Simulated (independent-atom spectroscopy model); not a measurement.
# X-ray reflectivity of CeO₂ / SiO₂

Simulated: specular X-ray reflectivity by Parratt recursion with Névot-Croce roughness and Henke factors; no beam divergence or background; θ is the grazing angle of incidence, not 2θ. Photon energy 6930.3 eV; layers from the top.

```tsv
layer	density (g/cm³)	thickness (nm)	roughness of its top (nm)
CeO₂	6.36	1.91	0.64
SiO₂	2.2	substrate	0.28
```

```
θ (°)  log₁₀ R
  0.1    -0.04
 0.15    -0.07
  0.2    -0.10
 0.25    -0.24
  0.3    -0.98
 0.35    -1.27
  0.4    -1.48
 0.45    -1.64
  0.5    -1.78
 0.55    -1.89
  0.6    -2.00
 0.65    -2.10
  0.7    -2.20
 0.75    -2.29
  0.8    -2.37
 0.85    -2.46
  0.9    -2.54
 0.95    -2.62
    1    -2.70
 1.05    -2.78
  1.1    -2.86
 1.15    -2.94
  1.2    -3.02
 1.25    -3.10
  1.3    -3.19
 1.35    -3.27
  1.4    -3.35
 1.45    -3.44
  1.5    -3.52
 1.55    -3.61
  1.6    -3.70
 1.65    -3.79
  1.7    -3.89
 1.75    -3.98
  1.8    -4.08
 1.85    -4.18
  1.9    -4.28
 1.95    -4.39
    2    -4.49
 2.05    -4.60
  2.1    -4.71
 2.15    -4.82
  2.2    -4.93
 2.25    -5.04
  2.3    -5.15
 2.35    -5.25
  2.4    -5.35
 2.45    -5.43
  2.5    -5.51
 2.55    -5.58
  2.6    -5.63
 2.65    -5.68
  2.7    -5.71
 2.75    -5.74
  2.8    -5.77
 2.85    -5.79
  2.9    -5.80
 2.95    -5.82
    3    -5.84
 3.05    -5.86
```

The reflectivity stays below one half from 0.3° on. Away from its ends the grid shows no minima deeper than 0.02 in log₁₀ R, and log₁₀ R is -5.9 at 3.05°.
